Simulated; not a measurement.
Crystals of one structure type (CsCl type), relaxed and computed with plane-wave PAW PBEsol.

```json
[
 {"crystal": "SiGe", "a (Å)": "3.197", "ΔH_f (eV/atom)": "0.41", "B₀ by P(V) fit (GPa)": "85.1", "spin order and moments (μB)": "not spin-polarised"},
 {"crystal": "MnGe", "a (Å)": "2.894", "ΔH_f (eV/atom)": "0.04", "B₀ by P(V) fit (GPa)": "188", "spin order and moments (μB)": "ferromagnetic; net 0.43 per atom; largest site about 1.0"},
 {"crystal": "NiGe", "a (Å)": "2.929", "ΔH_f (eV/atom)": "-0.12", "B₀ by P(V) fit (GPa)": "154", "spin order and moments (μB)": "moments vanished"},
 {"crystal": "SnGe", "a (Å)": "?", "ΔH_f (eV/atom)": "?", "B₀ by P(V) fit (GPa)": "?", "spin order and moments (μB)": "not spin-polarised"},
 {"crystal": "GePt", "a (Å)": "3.142", "ΔH_f (eV/atom)": "-0.16", "B₀ by P(V) fit (GPa)": "171", "spin order and moments (μB)": "not spin-polarised"}
]
```

Fill in the missing entries.


- SnGe, a (Å): 3.532
- SnGe, ΔH_f (eV/atom): 0.17
- SnGe, B₀ by P(V) fit (GPa): 65.7

Spin orders computed, not proven ground states: MnGe, CsCl type ferromagnetic. Constructed cells (a structure type filled with these elements, in neither database checked): SiGe, CsCl type; MnGe, CsCl type; NiGe, CsCl type; SnGe, CsCl type; GePt, CsCl type. Began spin-polarised and lost the moments: NiGe, CsCl type. Unstable at this level: SiGe, CsCl type; SnGe, CsCl type. All cells were relaxed under the symmetry of their starts (and spin orders); stability against distortions was not tested throughout. Rows with no word on spin ran without spin polarisation. Spin–orbit coupling is left out wherever it is not named.

Potentials: the earlier of the program's two PAW sets. The files were generated under PBE; for other functionals the program regenerates the frozen cores, and for LDA and PBEsol the local potential too.

Formation energies count from the lowest solids of the elements computed at the same level, not from gases.
